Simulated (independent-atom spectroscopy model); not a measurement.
**Electron backscattering and penetration of Y₂Zn₃N₄**

Material: Y₂Zn₃N₄, density 5.404 g/cm³ (from a DFT-relaxed cell). Monte Carlo simulation with 6000 electron tracks, free-atom Dirac elastic cross sections and the Joy-Luo stopping power; no straggling, secondaries or channelling.

Beam tilt 70° from the normal.

```
beam (keV)  backscatter coefficient  mean exit energy / beam energy  depth holding 99 % of tracks (nm)  median deposition depth (nm)  radius holding 90 % of exits (nm)
         2                     0.53                            0.75                                 38                           7.8                                 25
        10                     0.57                            0.80                                450                           110                                290
        20                     0.59                            0.82                               1400                           370                                910
```

Run: 0.70 s of CPU time on 1 thread of Intel(R) Xeon(R) Processor @ 2.60GHz (shared host), peak memory 0.87 GiB.
